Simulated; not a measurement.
Input, command and steps of a relaxation.

```yaml
crystal:
  lattice:
    - [5.611911707, 0.0, 0.0]
    - [0.0, -5.611911707, 0.0]
    - [0.0, 0.0, -5.611911707]
  atoms:
    - { symbol: Sn, position: [0.0, 1.0, 1.0] }
    - { symbol: C, position: [0.5, 0.5, 1.0] }
    - { symbol: Sn, position: [0.5, 1.0, 0.5] }
    - { symbol: C, position: [0.0, 0.5, 0.5] }
    - { symbol: Te, position: [0.5, 0.0, 0.0] }
    - { symbol: Te, position: [0.0, 0.5, 0.0] }
    - { symbol: Te, position: [0.0, 0.0, 0.5] }
    - { symbol: Te, position: [0.5, 0.5, 0.5] }
basis:
  ecutwfc: 420
kpoints:
  mp_grid: { grid: [6, 6, 6] }
hamiltonian:
  xc: pbesol
scf:
  occupations: { method: gaussian, width: 0.1 }
output:
  forces: true
  stress: true
  eigenvalues: true
relax:
  adjacent_minimum: "off"
  f_tol: 0.015
  max_steps: 60
  cell: { stress_tol: 0.15 }
```

```bash
dft run input.yaml --threads 1 --pin off --max-ram 2560MiB --backend cpu --events-out ev --progress --plain --runs-dir out
```

All numbers below come from DFT PBEsol, scalar-relativistic, plane waves, PAW.

Of 5 frames 5 are shown, positions in Å and forces in eV/Å; the SCF threshold varies from step to step. Steps run on the plane waves of an earlier cell, with a Pulay correction in the pressure. The basis is chosen afresh for the last frame, the zero of the energies, and at times for earlier ones too; energy and pressure step there, also at an unchanged geometry.

```xyz
8
Lattice="5.6119 0.0000 0.0000 0.0000 -5.6119 0.0000 0.0000 0.0000 -5.6119" Properties=species:S:1:pos:R:3:forces:R:3 pbc="T T T" step=1 free_energy_over_end_meV_per_atom=31.04 pressure_GPa=5.66
Sn    0.0000   -5.6119   -5.6119    0.0000    0.0000    0.0000
C     2.8060   -2.8060   -5.6119    0.0000    0.0000    0.0000
Sn    2.8060   -5.6119   -2.8060    0.0000    0.0000    0.0000
C     0.0000   -2.8060   -2.8060    0.0000    0.0000    0.0000
Te    2.8060    0.0000    0.0000    0.0000    0.0000    0.0000
Te    0.0000   -2.8060    0.0000    0.0000    0.0000    0.0000
Te    0.0000    0.0000   -2.8060    0.0000    0.0000    0.0000
Te    2.8060   -2.8060   -2.8060    0.0000    0.0000    0.0000
8
Lattice="5.8855 0.0000 0.0000 0.0000 -5.7671 0.0000 0.0000 0.0000 -5.8855" Properties=species:S:1:pos:R:3:forces:R:3 pbc="T T T" step=2 free_energy_over_end_meV_per_atom=10.67 pressure_GPa=-2.48
Sn    0.0000   -5.7671   -5.8855    0.0000    0.0000    0.0000
C     2.9427   -2.8836   -5.8855    0.0000    0.0000    0.0000
Sn    2.9427   -5.7671   -2.9427    0.0000    0.0000    0.0000
C     0.0000   -2.8836   -2.9427    0.0000    0.0000    0.0000
Te    2.9427    0.0000    0.0000    0.0000    0.0000    0.0000
Te    0.0000   -2.8836    0.0000    0.0000    0.0000    0.0000
Te    0.0000    0.0000   -2.9427    0.0000    0.0000    0.0000
Te    2.9427   -2.8836   -2.9427    0.0000    0.0000    0.0000
8
Lattice="5.8046 0.0000 0.0000 0.0000 -5.7048 0.0000 0.0000 0.0000 -5.8046" Properties=species:S:1:pos:R:3:forces:R:3 pbc="T T T" step=3 free_energy_over_end_meV_per_atom=1.42 pressure_GPa=-0.40
Sn    0.0000   -5.7048   -5.8046    0.0000    0.0000    0.0000
C     2.9023   -2.8524   -5.8046    0.0000    0.0000    0.0000
Sn    2.9023   -5.7048   -2.9023    0.0000    0.0000    0.0000
C     0.0000   -2.8524   -2.9023    0.0000    0.0000    0.0000
Te    2.9023    0.0000    0.0000    0.0000    0.0000    0.0000
Te    0.0000   -2.8524    0.0000    0.0000    0.0000    0.0000
Te    0.0000    0.0000   -2.9023    0.0000    0.0000    0.0000
Te    2.9023   -2.8524   -2.9023    0.0000    0.0000    0.0000
8
Lattice="5.7893 0.0000 0.0000 0.0000 -5.6934 0.0000 0.0000 0.0000 -5.7893" Properties=species:S:1:pos:R:3:forces:R:3 pbc="T T T" step=4 free_energy_over_end_meV_per_atom=1.12 pressure_GPa=0.03
Sn    0.0000   -5.6934   -5.7893    0.0000    0.0000    0.0000
C     2.8947   -2.8467   -5.7893    0.0000    0.0000    0.0000
Sn    2.8947   -5.6934   -2.8947    0.0000    0.0000    0.0000
C     0.0000   -2.8467   -2.8947    0.0000    0.0000    0.0000
Te    2.8947    0.0000    0.0000    0.0000    0.0000    0.0000
Te    0.0000   -2.8467    0.0000    0.0000    0.0000    0.0000
Te    0.0000    0.0000   -2.8947    0.0000    0.0000    0.0000
Te    2.8947   -2.8467   -2.8947    0.0000    0.0000    0.0000
8
Lattice="5.7893 0.0000 0.0000 0.0000 -5.6934 0.0000 0.0000 0.0000 -5.7893" Properties=species:S:1:pos:R:3:forces:R:3 pbc="T T T" step=5 free_energy_over_end_meV_per_atom=0.00 pressure_GPa=0.06
Sn    0.0000   -5.6934   -5.7893    0.0000    0.0000    0.0000
C     2.8947   -2.8467   -5.7893    0.0000    0.0000    0.0000
Sn    2.8947   -5.6934   -2.8947    0.0000    0.0000    0.0000
C     0.0000   -2.8467   -2.8947    0.0000    0.0000    0.0000
Te    2.8947    0.0000    0.0000    0.0000    0.0000    0.0000
Te    0.0000   -2.8467    0.0000    0.0000    0.0000    0.0000
Te    0.0000    0.0000   -2.8947    0.0000    0.0000    0.0000
Te    2.8947   -2.8467   -2.8947    0.0000    0.0000    0.0000
```

Time: 84 s on 1 thread of Intel(R) Xeon(R) 6975P-C (Granite Rapids), with other jobs on the host, peak memory 0.69 GiB.